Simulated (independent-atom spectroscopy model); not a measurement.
# Data sheet for Y₂Zn₁₇ from an independent-atom model

Density 7.28 g/cm³ (from a DFT-relaxed cell); formula mass 1290 g/mol; mass fractions Y 13.8 %, Zn 86.2 %.

**Ion backscattering.** Simulated ion backscattering from a thin film (Rutherford cross sections with L'Ecuyer screening, mean atomic weights, no energy loss or resonances); ideal resolution, and atoms about as light as the ion give no peak.

Conditions: 3 MeV ⁷Li ions, scattering angle 170°.

| energy (keV) | assignment | relative intensity | kinematic factor | cross section (b/sr) |
| --- | --- | --- | --- | --- |
| 1956 | Zn | 100.0 | 0.6520 | 1.15 |
| 2192 | Y | 20.1 | 0.7306 | 1.96 |

**Neutron scattering length density.** Calculated from tabulated bound coherent scattering lengths (real part) and cross sections, with absorption scaled as 1/v; nuclear scattering only.

Wavelength 6 Å.

| Quantity | Value |
| --- | --- |
| Scattering length density | 3.81 × 10⁻⁶ Å⁻² |
| Critical q | 0.0138 Å⁻¹ |
| Absorption coefficient | 0.243 cm⁻¹ |
| Incoherent coefficient | 0.00547 cm⁻¹ |
| N × coherent cross section (no crystal structure) | 0.286 cm⁻¹ |
| 1/e length, absorption and incoherent | 40.2 mm |
| X-ray scattering length density at Cu Kα (rₑNΣf₁, Henke) | 53.8 × 10⁻⁶ Å⁻² |
